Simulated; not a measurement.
LuIn3 (Cu3Au type)

```
CELL_PARAMETERS angstrom
      4.52035     0.00000     0.00000
      0.00000     4.52035     0.00000
      0.00000     0.00000     4.52035
ATOMIC_POSITIONS crystal
  Lu 0.00000 0.00000 0.00000
  In 0.50000 0.00000 0.50000
  In 0.00000 0.50000 0.50000
  In 0.50000 0.50000 0.00000
```

This relaxed cell (volume V₀) is scaled evenly in all directions, its shape held. Symmetry pins the atoms to their sites.

Calculation: PBEsol (plane waves to 420 eV, PAW, scalar-relativistic). k mesh 10×10×10 (Γ-centred), Fermi-Dirac smearing 0.05 eV. E stands for the smeared free energy. Stress and pressure are positive under compression. LuIn3 is run without spin polarisation. LuIn3 was relaxed with its symmetry unable to fall. The zero of ΔE is the relaxed starting cell. The last digit holds for this mesh only.

```tsv
V (Å³/atom)	ΔE (meV/atom)
19.397	163.4
20.321	84.5
21.244	34.6
22.168	withheld
23.092	0.0
24.015	6.9
24.939	25.7
25.863	53.9
26.786	89.5
```

### Question
Fit a third-order Birch-Murnaghan form (E₀, V₀, B₀, B₀′ free) to the given rows and predict ΔE at V = 22.168.

### Answer
Least squares on the 8 given rows: ΔE = E₀ + (9V₀B₀/16)·y²·[2 + (B₀′ − 4)y], y = (V₀/V)^(2/3) − 1, with V₀ = 23.094 Å³/atom, B₀ = 63.98 GPa (160.2 GPa = 1 eV/Å³; the term in eV is multiplied by 1000), B₀′ = 4.57, E₀ = 0.10 meV/atom; root-mean-square residual 0.08 meV/atom. At 22.168 the fit gives 8.1 meV/atom; the calculation gives 8.0 meV/atom, so the interpolation is off by 0.1 (+1.2 %). For the pressure the fit gives 2.9 GPa against the computed 2.9 GPa.

(A scan under strain: stresses follow from slopes of the energy per volume, elastic moduli from its curvatures.)
